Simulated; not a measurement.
TaTe (rock salt, Fm-3m), plane-wave PAW PBE, all energies at zero smearing, with the estimated change up to a 700 eV cutoff added, with one set of potentials and settings (totals compare only within such a set). Cell of 2 atoms (1 Ta, 1 Te): -16911.672 eV.

```csv
element,reference phase,E (eV/atom)
Ta,"Im-3m, 1 atoms in the cell",-9933.2341
Te,"P3_221, 3 atoms in the cell",-6980.0553
```

Formation energy per atom, worked out: (-16911.672 − 1×(-9933.2341) − 1×(-6980.0553))/2 = 0.808 eV/atom (78 kJ per mol of atoms), at 0 K, without zero-point energy or fitted corrections.

The start of the workflow was typed in or built on a structure type; neither database checked (COD, Materials Project) lists it. Whether it is the stable phase at ambient conditions was not checked. Symmetry was held in the PBE relaxation; its stability against distortions is not shown here. The run is not spin-polarised. Its formation energy is positive at this level, so the cell may be metastable or incomplete. The references are the lowest solids computed at this level, not always the standard phases. Scalar-relativistic: spin–orbit coupling is off unless named, which matters more the heavier the elements.

Potentials: the earlier of the program's two PAW sets.
